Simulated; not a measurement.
A starting guess for C:

```xyz
2
Lattice="-1.6800 1.6800 0.9250 1.6800 -1.6800 0.9250 1.6800 1.6800 -0.9250" Properties=species:S:1:pos:R:3 pbc="T T T"
C      0.0000     0.0000     0.0000
C      0.0000     1.6800     0.4625
```

Problem. What pressure does PBEsol in a plane-wave PAW code find here?

Solution. 8.6 GPa.

Problem. Cell and atoms are relaxed under the start's symmetry. What changes?

Solution. The volume grows by 7.4 % and the energy changes by -2755 meV/atom; space group Fd-3m (from I4_1/amd). Structure at the end of this relaxation, on a 14×14×14 k-mesh:
```xyz
2
Lattice="-1.2565 1.2565 1.7768 1.2565 -1.2565 1.7768 1.2565 1.2565 -1.7768" Properties=species:S:1:pos:R:3 pbc="T T T"
C      0.0000     0.0000     0.0000
C      0.0000     1.2565     0.8884
```

The PBEsol relaxation kept the symmetry operations of its start and gained further ones: the end is diamond.

Potentials: the later of the program's two PAW sets.
